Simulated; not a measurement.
**Energy landscape near a YZn structure**

Theory: DFT PBE, scalar-relativistic, plane waves, PAW.

Cutoff 420 eV; k points 10×10×10 on the computed 2-atom cell (Γ-centred); Gaussian smearing, width 0.10 eV; no spin polarisation.

Reference cell:

```
Y Zn
1.0
     0.00000    2.96299    2.96299
     2.96299    0.00000    2.96299
     2.96299    2.96299    0.00000
Y Zn
1 1
Direct
  0.00000 0.00000 0.00000
  0.50000 0.50000 0.50000
```

Each variant moves atoms of this cell by the vectors given, if any (Å), and then applies a symmetric strain (tensor components, Cartesian axes). The reference cell isn't relaxed at this level. Energies are per atom at zero smearing, counted from the lowest variant. Pressure is positive in compression.

1. strain (xx yy zz yz xz xy, %) -1.40 0.47 2.54 0.00 -0.66 0.00; moves: Y1 (0.000, 0.150, 0.000); Zn2 (0.000, -0.150, 0.000)
2. no strain; moves: Zn2 (0.000, 0.225, 0.000)
3. no strain; moves: Y1 (-0.074, 0.027, 0.043)
4. strain (xx yy zz yz xz xy, %) 3.61 4.39 5.50 -0.29 -1.00 0.39; moves: Y1 (-0.053, 0.013, -0.026); Zn2 (0.053, -0.013, 0.026)
5. no strain; moves: Y1 (-0.034, -0.054, -0.063)
6. strain (xx yy zz yz xz xy, %) 2.85 2.71 3.23 0.00 0.00 -2.00; moves: Y1 (0.000, 0.000, 0.030); Zn2 (0.000, 0.000, -0.030)
7. strain (xx yy zz yz xz xy, %) 5.30 4.04 3.56 0.00 0.00 -0.18; moves: Y1 (0.000, 0.000, -0.030); Zn2 (0.000, 0.000, 0.030)
8. strain (xx yy zz yz xz xy, %) 2.96 2.96 2.96 0.00 0.00 0.00

```
variant  ΔE (meV/atom) P (GPa) largest force (eV/Å) space group
      1           78.0     0.23                  1.10           C2
      2           35.3     0.43                  0.78         I4mm
      3            0.0    -0.09                  0.28           P1
      4           73.8    -5.20                  0.27           P1
      5            0.0    -0.09                  0.28           P1
      6           27.4    -3.88                  0.14           C2
      7           62.7    -5.14                  0.14           C2
      8           27.2    -3.95                  0.00        Fm-3m
```

Run times: 8 timed runs behind this (PBE single point; inputs of 2 atoms) needed 4.1 to 69 s of wall time each (median 42 s), on one thread (processor not recorded). Launch command: `dft run input.yaml --threads 1 --pin off --max-ram 1331MiB --backend cpu --events-out ev --progress --plain --runs-dir out`. The program was a development build.
